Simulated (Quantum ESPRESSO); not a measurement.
OH₂ is modelled in the tetragonal space group I4₁/amd, origin choice 1 (No. 141), Pearson symbol tI24. Cell: a = b = 4.649 Å, c = 6.751 Å, α = β = γ = 90.00°. H on 16h is surrounded by 1 O at 0.982 Å. O on 8e has 2 H at 0.982 Å (bent). (Neighbours: up to the widest gap in distance over summed covalent radii, below 1.35, at either atom.)
(The calculation used a cell of 12 atoms; values per cell refer to that cell.)

The geometry is that of Materials Project entry mp-697085, symmetrised and not relaxed again.

Task: What does LDA (Quantum ESPRESSO, PseudoDojo norm-conserving, 84 Ry, without SOC) give for the electronic structure near the Fermi level?

Result: The LDA gap is indirect, 5.30 eV, from Z to Γ; the smallest direct gap is 5.60 eV. 

The distance between layers or molecules is the database entry's, not relaxed here. Functionals without dispersion can leave it too large, which widens gaps and weakens the response across layers: the numbers belong to this cell.
